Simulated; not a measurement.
Question: BaFe2P2 in space group I4/mmm (No. 139; Ba on 2a, Fe on 4d, P on 4e) is relaxed with plane-wave PAW r²SCAN. What lattice parameters of the conventional cell result?

Answer: a = 3.789 Å, c = 12.352 Å.

Question: Give the free coordinates with the occupied sites.

Answer: In one choice of origin and axes:

| atom | site | symmetry | x | y | z |
|---|---|---|---|---|---|
| Ba | 2a | 4/mmm | 0.0000 | 0.0000 | 0.0000 |
| Fe | 4d | -4m2 | 0.0000 | 0.5000 | 0.2500 |
| P | 4e | 4mm | 0.0000 | 0.0000 | 0.3377 |

Question: Is it a metal or does it have a gap at this level?

Answer: No gap at this level.

The workflow started from a Materials Project entry (that database holds measured and hypothetical structures alike); the Crystallography Open Database files this formula in space group No. 139, but the cells were not matched. Whether it is the stable phase at ambient conditions was not checked. The cell was relaxed with r²SCAN under the symmetry of its start; whether a distortion lowers the energy is not shown. No spin polarisation was allowed. Spin–orbit coupling is left out wherever it is not named.

Potentials: the later of the program's two PAW sets.
